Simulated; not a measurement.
Ti₃C₂S₂:
```xyz
7
Lattice="3.1469 0.0000 0.0000 -1.5735 2.7253 0.0000 0.0000 0.0000 42.0000" Properties=species:S:1:pos:R:3 pbc="T T F"
S      0.0000     0.0000    17.0056
Ti     0.0000     1.8169    18.5544
C      1.5735     0.9084    19.7530
Ti     0.0000     0.0000    21.0000
C      0.0000     1.8169    22.2470
Ti     1.5735     0.9084    23.4456
S      0.0000     0.0000    24.9944
```
The layer is periodic in x and y and isolated along z.

Relaxed with r²SCAN+D4. Special points in fractions of this cell's reciprocal vectors: Γ (0.000, 0.000, 0.000); M (0.500, 0.000, 0.000); K (0.333, 0.333, 0.000).

**Question.** List the band energies nearest the Fermi level at these points for r²SCAN+D4 (plane waves, PAW).

**Answer.** In eV from the Fermi level; about four levels below and three above (degenerate sets whole), none deeper than 8.9 eV; points with the same levels are listed once.

| k | below | above |
|---|---|---|
| Γ | -1.82 -1.82 -0.26 -0.16 -0.16 | 1.00 1.00 1.23 |
| M | -1.20 -0.93 -0.56 -0.32 | 1.51 2.71 2.92 |
| K | -2.26 -2.26 -2.23 -2.19 | 2.31 2.31 2.38 |

Space group P-3m1 (M3X2T2 MXene-type). The layer was typed in or built on a layer type; whether it exists free-standing was not checked. Symmetry was held in the r²SCAN+D4 relaxation; whether a distortion lowers the energy is not shown. The run is not spin-polarised.

Potentials: the later of the program's two PAW sets.
